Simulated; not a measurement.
**Ba2ZrS4 in 8 trial structures**

Ba2ZrS4 was placed in 8 structures, taken from a database of computed structures, borrowed from other compounds or built from prototypes, and relaxed with PBEsol and then r2SCAN+rVV10, symmetry kept. Energies are static, from a final single point; gaps are the least over its mesh and special points. Computed values for non-magnetic cells; some structures come from databases, others from prototypes and may be hypothetical.

```
                         start  ends in  volume (Å³/atom)  energy, r2SCAN+rVV10 (meV/atom)  gap, r2SCAN+rVV10 (eV)        shaken (PBEsol)
database cell I4/mmm (7 atoms)   I4/mmm             27.69                                0                    0.89            falls 3 meV
        Cu2HgI4 type (No. 121)    I-42m             39.86                              313                    3.29          falls 204 meV
         Al2ZnS4 type (No. 82)      I-4             40.37                              390                    3.29          falls 290 meV
        Li2MnBr4 type (No. 65)     Cmmm             32.35                              116                    1.93     returns (14 atoms)
         Al2ZnSe4 type (No. 6)     Amm2             32.25                              259                    0.39          falls 229 meV
          K2PdF4 type (No. 12)     C2/m             29.61                              358                    1.04          falls 268 meV
        K2PdCl4 type (No. 123)   P4/mmm             30.47                              424                   metal  undecided on its mesh
       Bi2PbSe4 type (No. 166)     R-3m             27.69                              786                   metal          falls 277 meV
```
Energies count from the lowest cell; the last column tells what a randomly displaced small cell does when relaxed without symmetry, which tests only the distortions that fit it.

Of the symmetric cells the lowest is the one started from database cell I4/mmm (7 atoms), which ends in I4/mmm (No. 139), 116 meV an atom below the next (Li2MnBr4 type (No. 65)). With PBEsol some shaken cells land within 15 meV an atom of the lowest symmetric one. Other structures, not tried here, could lie lower.

The falls are PBEsol's, in meV an atom on the shaken cell's own mesh; a cell that falls isn't a minimum, and its place in the table may change once it distorts.

The cells in order of energy (the first three):
- database cell I4/mmm (7 atoms): I4/mmm, 27.69 Å³ an atom. Ba has 9 S at 3.07–3.52 Å; Zr has 6 S at 2.48–2.58 Å; S has 2 Zr at 2.48 Å and 4 Ba at 3.34 Å; S has 1 Zr at 2.58 Å and 5 Ba at 3.07–3.52 Å.
- Li2MnBr4 type (No. 65): Cmmm, 32.35 Å³ an atom. Ba has 6 S at 3.09–3.11 Å; Zr has 6 S at 2.57–2.64 Å; S has 2 Zr at 2.64 Å and 2 Ba at 3.09 Å; S has 1 Zr at 2.57 Å and 4 Ba at 3.11 Å.
- Al2ZnSe4 type (No. 6): Amm2, 32.25 Å³ an atom. Ba has 3 S at 2.85–3.44 Å; Ba has 6 S at 2.91–3.40 Å; Zr has 5 S at 2.32–2.53 Å; S has 1 Zr at 2.32 Å; S has 3 Ba at 2.85–2.91 Å; S has 2 Zr at 2.53 Å and 4 Ba at 3.40–3.44 Å; S has 2 Zr at 2.53 Å and 2 Ba at 3.22 Å.

The lowest symmetric cell:
```yaml
crystal:
  lattice:
    - [-2.47961, 2.47961, 7.88022]
    - [2.47961, -2.47961, 7.88022]
    - [2.47961, 2.47961, -7.88022]
  atoms:
    - { symbol: Ba, position: [0.64179, 0.64179, 0.00000] }
    - { symbol: Ba, position: [0.35821, 0.35821, 0.00000] }
    - { symbol: Zr, position: [0.00000, 0.00000, 0.00000] }
    - { symbol: S, position: [0.50000, 0.00000, 0.50000] }
    - { symbol: S, position: [0.00000, 0.50000, 0.50000] }
    - { symbol: S, position: [0.83638, 0.83638, 0.00000] }
    - { symbol: S, position: [0.16362, 0.16362, 0.00000] }
```

The runs are scalar-relativistic, without spin-orbit coupling.

Wall time of the runs: r2SCAN+rVV10 single point (8 runs, 7 atoms), 21 to 59 s each on 2 threads; r2SCAN+rVV10 relaxation (8 runs, 7 atoms), 77 s to 4.8 min each on 2 threads; PBEsol relaxation (16 runs, 7 to 14 atoms), 21 s to 15 min each on 2 threads, plus one NVIDIA H100 GPU for 8 of the runs. They ran on 2 threads of AMD EPYC 7R13 (Zen 3), plus one NVIDIA H100 GPU for 8 of the runs. The times give a sense of scale, and aren't a controlled comparison. The hosts were shared, so the times are rough. The program was a development build.
